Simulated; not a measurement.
K₂NaFeF₆ in space group Fm-3m (No. 225; K on 8c, Na on 4b, Fe on 4a, F on 24e) under volume change, plane-wave PAW r²SCAN, atoms relaxed in a fixed cubic cell at each volume.

```json
[
 {"V (Å³/atom)": "12.948", "E − E(relaxed) (meV/atom)": "22.4", "P (GPa)": "6.20", "gap on the k-mesh (eV)": "2.70"},
 {"V (Å³/atom)": "13.374", "E − E(relaxed) (meV/atom)": "9.3", "P (GPa)": "3.74", "gap on the k-mesh (eV)": "2.73"},
 {"V (Å³/atom)": "13.801", "E − E(relaxed) (meV/atom)": "2.2", "P (GPa)": "1.69", "gap on the k-mesh (eV)": "2.76"},
 {"V (Å³/atom)": "14.228", "E − E(relaxed) (meV/atom)": "0.0", "P (GPa)": "0.01", "gap on the k-mesh (eV)": "2.79"},
 {"V (Å³/atom)": "14.655", "E − E(relaxed) (meV/atom)": "?", "P (GPa)": "?", "gap on the k-mesh (eV)": "?"},
 {"V (Å³/atom)": "15.082", "E − E(relaxed) (meV/atom)": "7.1", "P (GPa)": "-2.50", "gap on the k-mesh (eV)": "2.83"},
 {"V (Å³/atom)": "15.509", "E − E(relaxed) (meV/atom)": "?", "P (GPa)": "?", "gap on the k-mesh (eV)": "?"}
]
```

### Question
What belongs in the gaps?

### Answer

- 14.655, E − E(relaxed) (meV/atom): 1.9
- 14.655, P (GPa): -1.38
- 14.655, gap on the k-mesh (eV): 2.81
- 15.509, E − E(relaxed) (meV/atom): 15.1
- 15.509, P (GPa): -3.44
- 15.509, gap on the k-mesh (eV): 2.84

### Question
What does a third-order Birch–Murnaghan fit give for V₀, B₀ and B′?

### Answer
V₀ = 14.23 Å³/atom, B₀ = 50.6 GPa, B′ = 5.5.

### Question
How does the gap respond to pressure near equilibrium?

### Answer
dE_g/d ln V ≈ 0.8 eV, so dE_g/dP = −(dE_g/d ln V)/B₀ ≈ -16 meV/GPa (for the gap sampled on this mesh).

The workflow started from a Materials Project entry (that database holds measured and hypothetical structures alike); the Crystallography Open Database copy checked does not list it. Whether it is the stable phase at ambient conditions was not checked. Symmetry was held in the r²SCAN relaxation; its stability against distortions is not shown here. The final state is ferromagnetic, chosen from 3 collinear starts compared on coarse meshes (ties went to the first, and starts can fall back to one state), not a proven ground state. Other orbital occupations within this spin state were not tried. No Hubbard U is applied.

Potentials: the later of the program's two PAW sets.
